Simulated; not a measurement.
ZnSnO$_{3}$ in space group R3c (No. 161; Zn on 6a, Sn on 6a, O on 18b) is relaxed with LDA (plane waves, PAW). What lattice parameters of the conventional cell result?

a = 5.225 Å, c = 13.863 Å.

Give the free coordinates with the occupied sites.

In one choice of origin and axes:

| atom | site | symmetry | x | y | z |
|---|---|---|---|---|---|
| Zn | 6a | 3. | 0.0000 | 0.0000 | 0.2153 |
| Sn | 6a | 3. | 0.0000 | 0.0000 | 0.4975 |
| O | 18b | 1 | 0.0075 | 0.3065 | 0.0962 |

Is it a metal or does it have a gap at this level?

A gap of 1.45 eV, direct.

The LDA relaxation kept the symmetry of its start. Scalar-relativistic: spin–orbit coupling is off unless named, which matters more the heavier the elements.

Potentials: the later of the program's two PAW sets.
